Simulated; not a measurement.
Al4C3:
```
Al4C3
1.0
    1.66857     0.96335     8.31584
   -1.66857     0.96335     8.31584
    0.00000    -1.92670     8.31584
Al C
4 3
Direct
  0.86987   0.86987   0.86987
  0.13013   0.13013   0.13013
  0.70652   0.70652   0.70652
  0.29348   0.29348   0.29348
  0.78325   0.78325   0.78325
  0.21675   0.21675   0.21675
  0.00000   0.00000   0.00000
```

Relaxed with r²SCAN. Independent-particle spectrum: no excitons, no local fields, no scissors shift; 0.1 eV broadening; ε₁ of the summed bands alone.

Task: Tabulate the dielectric function from DFT-r²SCAN with PAW potentials.

Result: 

```tsv
E (eV)	ε₁ xx	ε₂ xx	ε₁ zz	ε₂ zz
0.0	6.83	0.00	7.95	0.00
0.4	6.86	0.00	7.99	0.00
0.8	6.93	0.00	8.09	0.00
1.2	7.05	0.00	8.28	0.00
1.6	7.24	0.00	8.56	0.00
2.0	7.50	0.00	8.97	0.00
2.4	7.90	0.02	9.58	0.00
2.8	8.36	0.05	10.52	0.04
3.2	9.13	0.05	12.31	0.43
3.6	10.55	0.30	14.43	2.00
4.0	11.81	2.27	15.39	5.12
4.4	12.54	2.87	15.98	8.87
4.8	16.06	6.79	13.44	11.46
5.2	12.06	12.38	12.31	21.04
5.6	7.36	12.92	1.19	17.61
6.0	4.73	12.79	-0.43	12.11
6.4	1.92	12.28	-2.95	11.18
6.8	1.59	8.11	-1.72	7.75
7.2	2.85	9.34	-0.12	6.94
7.6	0.91	11.05	-0.51	8.71
8.0	0.25	9.34	-2.68	8.00
8.4	-1.88	9.06	-2.37	5.42
8.8	-2.36	7.66	-1.18	5.41
9.2	-1.69	7.14	-0.07	6.42
9.6	-3.50	7.18	-2.70	7.27
10.0	-3.58	5.39	-3.73	5.21
10.4	-3.36	4.40	-3.24	4.16
10.8	-3.40	3.67	-3.42	3.40
11.2	-3.20	3.07	-3.04	2.69
11.6	-2.96	2.58	-2.82	2.43
12.0	-2.67	2.13	-2.67	1.96
```

Task: From ε at 4.4 eV (xx: 12.54 + 2.87i), find n, k, the normal reflectivity and the absorption coefficient.

Result: n = 3.56, k = 0.403, R = 32 %, α = 2kE/ħc = 180000 cm⁻¹.

With all bands, ε∞ without local fields is 6.89 (xx = yy), 8.00 (zz).

Space group R-3m. The first step of the workflow began from a Materials Project structure, measured or hypothetical; the Crystallography Open Database files this formula in space group No. 166, but the cells were not matched. Whether it is the stable phase at ambient conditions was not checked. The cell was relaxed with r²SCAN under the symmetry of its start; its stability against distortions is not shown here.

Potentials: the later of the program's two PAW sets.
